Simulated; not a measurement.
With PBEsol in a plane-wave PAW code, B₄C in the monoclinic phase (Cm; Pearson symbol mS30) relaxes to a = 8.742 Å, b = 5.580 Å, c = 5.028 Å, β = 118.7°. Against the elements it lies at -0.10 eV/atom, with no fitted shifts.

The Kohn–Sham gap is 2.82 eV (indirect). The screened hybrid HSE06 puts the gap at 3.75 eV. Electrons at the band edge weigh 0.33, 1.7, 4.0 mₑ (principal values). The hole mass is 0.36, 0.64, 1.3 mₑ (principal values).

An equation-of-state fit gives a bulk modulus of 243 GPa. The elastic constants imply a Debye temperature near 1490 K. Born charges are B -0.20 to +2.47, C -1.86 to -0.67 e. The phonon dispersion is stable (no imaginary branch). Without the LO–TO term the highest mode at Γ lies at 1591 cm^-1.

The first step of the workflow began from a Materials Project structure, measured or hypothetical; the Crystallography Open Database copy checked does not list it. Whether it is the stable phase at ambient conditions was not checked. The PBEsol relaxation kept the symmetry of its start. The references are the lowest solids computed at this level, not always the standard phases.

Potentials: the earlier of the program's two PAW sets. The files were generated under PBE; for other functionals the program regenerates the frozen cores, and for LDA and PBEsol the local potential too.
